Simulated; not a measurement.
A structure of SnSe relaxed with PBEsol (plane waves to 420 eV, PAW, scalar-relativistic); single points at other levels follow on the same geometry (PAW; HSE06 at 420 eV on a 6×6×6 k-mesh; no spin-orbit coupling). Space group Fm-3m (No. 225).

```
SnSe
1.0
    0.00000     2.97462     2.97462
    2.97462     0.00000     2.97462
    2.97462     2.97462     0.00000
Sn Se
1 1
Direct
  0.00000   0.00000   0.00000
  0.50000   0.50000   0.50000
```

```tsv
level	gap (eV)	kind	conduction minimum
PBEsol	0.17	direct	11 % of the way from L to W
HSE06	___	–	___
```

What belongs in the gaps?


- HSE06, gap (eV): 0.06
- HSE06, conduction minimum: k = (0.5, 0.4722, 0.5278)

HSE06 gaps come from a coarse mesh plus a few chosen points, so they may be too large. No spin polarisation in the result.

The run could not lose the symmetry of its start.

All atoms sit on sites fixed by symmetry, so only the cell could relax.

The first start was generated by placing the elements on the sites of a structure type. A measured structure of SnSe has the same space group, Fm-3m (No. 225); the sites were not compared with it. Another known form has space group No. 62.
